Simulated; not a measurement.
## SrB6, settings compared

Input:

```yaml
crystal:
  lattice:
    - [4.03763735, 0.14015688, -0.02105262]
    - [0.14015688, 4.18399137, -0.06304572]
    - [-0.02105262, -0.06304572, 4.22757955]
  atoms:
    - { symbol: Sr, position: [0.020056, 0.97412, 0.966032] }
    - { symbol: B, position: [0.490347, 0.483842, 0.265839] }
    - { symbol: B, position: [0.533022, 0.440801, 0.812909] }
    - { symbol: B, position: [0.180409, 0.459257, 0.502747] }
    - { symbol: B, position: [0.79725, 0.512364, 0.469886] }
    - { symbol: B, position: [0.502099, 0.205375, 0.452276] }
    - { symbol: B, position: [0.494172, 0.754212, 0.542534] }
kpoints:
  mp_grid: { grid: [5, 4, 4], shift: [0.5, 0.0, 0.0] }
magnetization:
  spin_polarized: false
scf:
  occupations: { method: cold, width: 0.032 }
hamiltonian:
  pseudopotentials: { kind: paw }
  xc: lda
basis:
  ecutwfc: 420
output:
  forces: true
  stress: true
  eigenvalues: true
```

The command:

```bash
dft run input.yaml --threads 1 --pin off --max-ram 2560MiB --backend cpu --events-out ev --progress --plain --runs-dir out
```

Origin of the cell: a known structure type with other elements, at an estimated volume, so it need not be a known compound.

Output of this run (shortened):

```
Pseudopotentials: kind: paw
Pseudopotential: Sr, paw, valence charge 10, recommended cutoff 420 eV (normal), Sr.paw
Pseudopotential: B, paw, valence charge 3, recommended cutoff 420 eV (normal), B.paw
Functional definition: SPW92
  exchange = slater_x
  correlation = pw_c
Crystal: 7 atoms, lattice volume = 71.318 Å³
Basis set: ecut = 420 eV, 1379 PW (Γ)
Bands: 21, of which v1, the nominal top of the filled ones, is band 14 counted from 1 (13 counted from 0)
Symmetry: 1 space group operations
Space group: P1 (ITA 1), of the structure as read, at distance tolerance 4.1e-5 Å
k-points: 42 of 80 (time reversal used)
[… 4 lines left out …]
Initial density: superposition of atomic densities (neutral atoms: chi_scale 0, normalization atom), corrected by the library's trained network
Functional: x = slater, c = lda
SCF iter   1: F=—  HF=-4342.410941 eV  Δρ=5.99e-3  dr2=1.43e-2  defer=7
SCF iter   2: F=—  HF=-4342.406233 eV  S|Δr|=    0.00e0  Δρ=3.18e-3  dr2=4.78e-3  defer=65
SCF iter   3: F=—  HF=-4342.404402 eV  S|Δr|=    0.00e0  Δρ=6.53e-4  dr2=3.18e-4  defer=27
SCF iter   4: F=—  HF=-4342.404325 eV  S|Δr|=    0.00e0  Δρ=1.79e-4  dr2=2.86e-5  defer=27
SCF iter   5: F=—  HF=-4342.404323 eV  S|Δr|=    0.00e0  Δρ=4.07e-5  dr2=1.87e-6  defer=27
SCF iter   6: F=-4342.404323 eV  HF=-4342.404323 eV  S|Δr|=    0.00e0  Δρ=1.20e-5  dr2=9.18e-8
SCF 1 converged in 6 iterations: F = -4342.404323 eV  dr2 = 9.18e-8
SCF converged after 6 iterations
Stability not checked: this state was not tested for a lower state beside it, because cold or Methfessel-Paxton smearing, or corrected tetrahedra, fill the levels in a way that the test cannot read (fill_not_monotonic; […]
Free energy (F): -4342.404323 eV
Harris-Foulkes:  -4342.404323 eV  (|F-HF|=1.13e-8)
Internal energy: -4342.404562 eV  (E = F + TS)
E sigma→0 (E₀):  -4342.404403 eV
Entropy (-TS):   0.000239 eV (0.034 meV/atom)
Fermi energy:    9.098037 eV
--- Per-component energies (eV) ---
  E_band       = -27.207511
  E_kinetic    = 558.720180
  E_local      = -775.777750  (includes V_loc(G=0)·N_el)
  E_nonlocal   = 281.609833
  E_hartree    = 184.472577
  E_xc         = -369.154108
  E_vxc        = -397.377972  (∫ρ·V_xc dr)
  E_paw        = -3033.902161  (= ΣΔE_a)
  E_vpaw       = -63.326745  (= ΣTr[D̂ρ^β])
  E_aug_tail   = -0.000027  (compensation charges beyond the density's cutoff)
  E_ewald      = -1188.942247
  E_core_change = 0.569141  (= ΣΔE_core)
  E_smearing   = 0.000239  (= −TS)
  Σ components = -4342.404323   (vs F -4342.404323, Δ=0.00e0)
--- Forces (eV/Å), atoms counted from 1 ---
[… 2 lines left out …]
  atom   3  B     -1.713206     1.815505     0.018444
  atom   4  B      2.453876     2.042366     0.810335
  atom   5  B      1.446868    -3.026333     3.269825
  atom   6  B      0.912359    -7.996845     6.777433
  atom   7  B     -1.767078     4.025526    -0.805922
  max |Σ_I F_I| component: 1.62e-4 eV/Å
--- Stress (GPa, compression-positive) ---
       19.896739     -13.175017       2.352431
      -13.175018      15.154885      -2.887055
        2.352431      -2.887056       4.772118
  P = ⅓ Tr σ = 13.2746 GPa (132.746 kbar)
```

The same input was run again with these changes:

1. `basis.ecutwfc` 420 → "200 eV"
2. `basis.ecutwfc` 420 → "400 eV"
3. `basis.xc_grid` default → 2
4. `basis.xc_grid` default → 4

```
 run        end  SCF iterations  P (GPa)  max force component (eV/Å)  moment (μB)  ΔE(σ→0) (meV/atom)
base  converged               6    13.27                      10.680            –                   0
   1  converged               6    18.71                      12.185            –              569.29
   2  converged               6    13.28                      10.677            –                1.45
   3  converged               6    13.27                      10.680            –                0.00
   4  converged               6    13.27                      10.680            –                0.00
```

Energies are compared only where functional, datasets, charge and starting cell are the same.

Not properties of the system: run 1 (too coarse or loose: `basis.ecutwfc` = "200 eV").

Caveats of the base run: the given cell is far from equilibrium, with atoms too close or a volume far off; the k mesh is coarse if the cell is a metal.

Run 1: the cutoff lies below the datasets' advice.
Run 2: the cutoff lies below the datasets' advice.

Time of the base run: 6.3 s on 1 thread of Arm Neoverse V2 (shared host), peak memory 0.29 GiB, from the program's own first density.
